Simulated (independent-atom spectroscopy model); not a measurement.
Peak areas are calculated for a homogeneous solid (computed cross sections, dipole angular factors, TPP-2M paths, tabulated binding energies of the elements, no chemical shifts). The TPP-2M gap parameter is set to 0, which shortens the paths if the solid is an insulator. At this photon energy non-dipole terms are ignored and TPP-2M is extrapolated. Listed are full shells bound by more than 14 eV, with kinetic energy above 150 eV and area above 1 % of the strongest (a doublet is listed only if both partners pass the cuts on binding and kinetic energy, and then whole if its stronger partner passes 1 %); Auger lines and the 2s levels of N, O and F are left out, and shallow levels are bands in real solids. Conditions: photon energy 9251.7 eV, 54.7° between source and analyser; density 3.17 g/cm³.

Q: Every element of the compound shows at least one peak. Which elements are present, and in what ratio?

| binding energy (eV) | relative intensity |
| --- | --- |
| 34.8 | 1.3 |
| 64.5 | 3.0 |
| 83.1 | 1.9 |
| 99.9 | 1.1 |
| 104.0 | 0.92 |
| 127.0 | 1.9 |
| 141.2 | 3.0 |
| 146.2 | 1.7 |
| 204.7 | 5.2 |
| 294.6 | 2.0 |
| 297.3 | 1.1 |
| 358.8 | 10.8 |
| 378.2 | 8.3 |
| 378.6 | 10.2 |
| 576.6 | 16.4 |
| 680.2 | 9.6 |
| 802.2 | 8.2 |
| 1323.6 | 19.5 |
| 1359.1 | 10.8 |
| 1527.0 | 29.6 |
| 2295.0 | 43.3 |
| 2385.0 | 32.8 |
| 2847.0 | 54.2 |
| 3279.0 | 29.2 |
| 3562.0 | 21.3 |
| 3608.4 | 100.0 |

In this model the signal per atom, relative to the largest, is 0.461 for the peak at 3608.4, 1.00 for the peak at 2847.0, 0.273 for the peak at 1527.0.

A: K₄HgAs₂. Assignments: 34.8 K 3s, 64.5 Hg 5p3/2, 83.1 Hg 5p1/2, 99.9 Hg 4f7/2, 104.0 Hg 4f5/2, 127.0 Hg 5s, 141.2 As 3p3/2, 146.2 As 3p1/2, 204.7 As 3s, 294.6 K 2p3/2, 297.3 K 2p1/2, 358.8 Hg 4d5/2, 378.2 Hg 4d3/2, 378.6 K 2s, 576.6 Hg 4p3/2, 680.2 Hg 4p1/2, 802.2 Hg 4s, 1323.6 As 2p3/2, 1359.1 As 2p1/2, 1527.0 As 2s, 2295.0 Hg 3d5/2, 2385.0 Hg 3d3/2, 2847.0 Hg 3p3/2, 3279.0 Hg 3p1/2, 3562.0 Hg 3s, 3608.4 K 1s. Intensity over signal per atom gives K 100.0/0.461 ≈ 220, Hg 54.2/1.00 ≈ 54, As 29.6/0.273 ≈ 110, in the ratio 4 : 1 : 2.
